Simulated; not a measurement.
**CmTl in the CrB-type structure**

The computed numbers are results of PBE, scalar-relativistic (collinear spin) in a plane-wave PAW code at 420 eV, 10×10×8 k-mesh, Gaussian smearing of 0.05 eV; PAW files: the program's generated set soft_2.

```
CELL_PARAMETERS angstrom
1.94016 -6.16684 0.00000
1.94016 6.16684 0.00000
0.00000 0.00000 5.02596
ATOMIC_POSITIONS crystal
Cm 0.84993 0.15007 0.25000
Cm 0.15007 0.84993 0.75000
Tl 0.58375 0.41625 0.25000
Tl 0.41625 0.58375 0.75000
```

The cell came from substitution into a structure type; no database entry of this phase was matched, which doesn't show that none exists.

Magnetic state: ferromagnetic, site spin moments Cm 7.02 μB.

Problem. Which orbitals carry the states at the Fermi level, and how many states are there?

Solution. Within 0.1 eV of it: Cm 6d 49 %, Cm 5f 24 %, Tl 6p 21 % (shares among the projected shells; no valence p shell of Cm is among them). The density of states at the Fermi level is about 3.2 states/eV per cell, averaged over 0.3 eV.

Density of states (tetrahedra, averaged over 0.3 eV; states/eV per cell of 4 atoms; energy in eV from the Fermi level; projections on Löwdin-orthogonalised atomic orbitals, summed over sites):

```csv
E,total,Cm 5f up,Cm 5f down,Cm 6d up,Cm 6d down,Tl 6p
-5.80,1.4,0.0,0.0,0.1,0.2,0.1
-5.50,0.8,0.0,0.0,0.1,0.1,0.1
-5.20,0.6,0.0,0.0,0.0,0.1,0.1
-4.90,0.3,0.0,0.0,0.0,0.0,0.0
-4.60,0.1,0.0,0.0,0.0,0.0,0.0
-4.30,0.1,0.0,0.0,0.0,0.0,0.0
-4.00,0.2,0.0,0.0,0.0,0.0,0.1
-3.70,1.3,0.7,0.0,0.1,0.0,0.3
-3.40,45.2,44.2,0.0,0.3,0.0,0.4
-3.10,1.2,0.6,0.0,0.1,0.0,0.2
-2.80,1.3,0.3,0.0,0.2,0.1,0.5
-2.50,1.6,0.1,0.0,0.3,0.1,0.7
-2.20,2.0,0.1,0.0,0.4,0.2,0.9
-1.90,2.1,0.1,0.0,0.5,0.2,0.9
-1.60,2.4,0.0,0.1,0.5,0.4,1.0
-1.30,2.7,0.0,0.1,0.6,0.5,1.2
-1.00,3.6,0.0,0.2,0.9,0.5,1.7
-0.70,3.5,0.0,0.3,1.1,0.4,1.4
-0.40,3.5,0.0,0.3,1.6,0.3,1.0
-0.10,3.3,0.0,0.5,1.4,0.3,0.7
0.20,7.1,0.0,4.1,1.0,0.9,0.7
0.50,31.0,0.0,27.6,1.1,1.2,0.7
0.80,12.4,0.0,10.1,0.7,0.8,0.6
1.10,4.2,0.0,1.3,0.7,1.3,0.6
1.40,3.5,0.0,0.6,1.0,1.1,0.5
1.70,3.9,0.0,0.3,1.6,0.9,0.7
2.00,3.2,0.0,0.2,1.4,0.7,0.5
2.30,2.9,0.0,0.1,1.4,0.6,0.4
2.60,3.6,0.0,0.1,1.4,1.0,0.6
2.90,4.3,0.0,0.1,1.6,1.3,0.6
3.20,3.9,0.0,0.1,1.5,1.2,0.5
3.50,3.5,0.0,0.1,1.2,1.2,0.4
3.80,4.3,0.0,0.0,1.7,1.2,0.4
4.10,3.3,0.0,0.0,0.8,1.5,0.4
4.40,3.8,0.0,0.0,0.9,1.4,0.6
4.70,3.4,0.0,0.0,0.8,1.1,0.6
5.00,4.0,0.0,0.0,0.8,1.4,0.7
```

Without a U the 5f levels of Cm lie too near the Fermi level, so their share of the states there, and what hangs on it, is overstated. No spin–orbit coupling, a notable omission for heavy elements. The run wasn't fully tested for a lower electronic state. Site moments are of spin, integrated over atomic spheres. The moments were started parallel, and the real magnetic order may be another.

Cost: the run behind this (4 atoms in its input, 2 SCF iterations) needed 4.7 min of wall time on 2 threads (processor not recorded). The program was a development build.
